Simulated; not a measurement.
C$_{3}$H:
```yaml
crystal:
  lattice:
    - [2.52874, 0.00000, 0.00000]
    - [-1.26437, 2.18995, 0.00000]
    - [0.00000, 0.00000, 40.00000]
  atoms:
    - { symbol: C, position: [0.00000, 0.00000, 0.44256] }
    - { symbol: C, position: [0.33333, 0.66667, 0.45475] }
    - { symbol: C, position: [0.33333, 0.66667, 0.49358] }
    - { symbol: C, position: [0.66667, 0.33333, 0.50642] }
    - { symbol: C, position: [0.66667, 0.33333, 0.54525] }
    - { symbol: C, position: [0.00000, 0.00000, 0.55744] }
    - { symbol: H, position: [0.00000, 0.00000, 0.41484] }
    - { symbol: H, position: [0.00000, 0.00000, 0.58516] }
```
Free-standing layer in the xy plane with vacuum along z and no interaction between images.

Relaxed with PBE.

Q: All from the unnamed program at the PBE level (PAW), unless another level is named. Give the hole effective mass, in the valley at Γ.

A: band 1: 0.83 mₑ; band 2: 0.28 mₑ.

Q: Give the ionisation potential (Kohn–Sham).

A: 3.84 eV.

Space group P-3m1 (diamond (111) sheet of 3 bilayers). The layer was typed in or built on a layer type; whether it exists free-standing was not checked. The cell was relaxed with PBE under the symmetry of its start; whether a distortion lowers the energy is not shown.

Potentials: the later of the program's two PAW sets.

Edges and masses are those of Kohn–Sham bands, whose gap is no quasiparticle gap.
